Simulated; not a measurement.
CH3SH on a (100) slab of Ge (Fd-3m (No. 227)), 6 planes, outer planes Ge (top) and Ge (bottom), its top face paired into buckled dimers, its bottom face closed with H, 1 a cell of 65.0 Å², relaxed and still whole (its atoms last):

```
CELL_PARAMETERS angstrom
8.06015 0.00000 0.00000
0.00000 8.06015 0.00000
0.00000 0.00000 28.54398
ATOMIC_POSITIONS crystal
Ge 0.50000 0.25000 0.31122
Ge 0.50000 0.75000 0.31122
Ge 0.00000 0.25000 0.31122
Ge 0.00000 0.75000 0.31122
Ge 0.50000 0.50000 0.36113
Ge 0.50000 0.00000 0.36113
Ge 0.00000 0.50000 0.36113
Ge 0.00000 0.00000 0.36113
Ge 0.75000 0.50000 0.41105
Ge 0.75000 0.00000 0.41105
Ge 0.25000 0.50000 0.41105
Ge 0.25000 0.00000 0.41105
Ge 0.76060 0.74939 0.45886
Ge 0.76111 0.25068 0.45873
Ge 0.24204 0.74960 0.46311
Ge 0.24221 0.25028 0.46309
Ge 0.99195 0.75261 0.51558
Ge 0.99204 0.24707 0.51555
Ge 0.50493 0.74997 0.51100
Ge 0.50551 0.25094 0.51071
Ge 0.94502 0.99989 0.56927
Ge 0.94452 0.49962 0.56796
Ge 0.63676 0.00079 0.54511
Ge 0.64446 0.50004 0.54145
H 0.34935 0.25094 0.27814
H 0.34906 0.74905 0.27825
H 0.84767 0.25009 0.27881
H 0.84739 0.75000 0.27892
H 0.65205 0.24998 0.27869
H 0.65178 0.74994 0.27859
H 0.15029 0.24886 0.27800
H 0.14995 0.75123 0.27787
C 0.59004 0.81232 0.64956
S 0.50412 0.00412 0.62630
H 0.57722 0.81033 0.68772
H 0.51661 0.71222 0.63391
H 0.72018 0.80003 0.63876
H 0.62539 0.10616 0.64251
```

The calculation used DFT PBE+D3(BJ), scalar-relativistic, plane waves, PAW. Cutoff 420 eV; k points 3×3×1 on the computed 38-atom cell (Γ-centred); Gaussian smearing, width 0.10 eV; no spin polarisation. A dipole correction removes the field between periodic images along c.

It binds with 0.81 eV a molecule against the clean slab and the free molecule (no zero-point or thermal terms); its shortest contact is S–Ge 2.55 Å. Take first-order desorption with no barrier to adsorption, no reaction on the face and an assumed prefactor of 10^13 s⁻¹.

Q: How long does a molecule stay at 473 K?

A: τ = ν⁻¹·exp(E/k_BT) with k_BT = 0.0408 eV: E/k_BT = 19.9, so τ ≈ 4×10^-5 s. At about one hit a site a second (10⁻⁶ mbar) the coverage is near τ × 1 s⁻¹, so a layer needs roughly 2×10^-2 mbar.

Q: Where does its peak lie in a desorption experiment heated at 1 K/s?

A: The peak obeys E/(k_B·T_p²) = (ν/β)·exp(−E/k_BT_p). Solving gives T_p ≈ 292 K (E/k_BT_p = 32.1). An error of 0.1 eV in E moves it by about 36 K, and larger molecules have larger prefactors, which lowers it.

Q: Is this physisorption or chemisorption?

A: The tightest contact, S–Ge 2.55 Å, is 1.13 times the sum of covalent radii, and deformation and lateral interaction add up to +0.07 eV. This is chemisorption.

The molecule may also break up before it leaves, which wasn't tried.

Wall-clock times, where recorded: PBE+D3(BJ) cell relaxation (2 atoms), 4.9 s on 4 threads; PBE+D3(BJ) single point (3 runs, 6 to 38 atoms), 3.5 to 30 s each on 8 threads; PBE+D3(BJ) relaxation (4 runs, 6 to 38 atoms), 10 s to 37 min each on 4 to 8 threads. They ran on various AMD EPYC, Arm Neoverse and Intel Xeon processors. Launch command of the longest: `dft run input.yaml --threads 8 --pin off --max-ram 20480MiB --backend cpu --events-out ev --progress --plain --runs-dir out`. Each time covers all that its run computed. The hosts were shared, so the times are rough. The program was a development build.
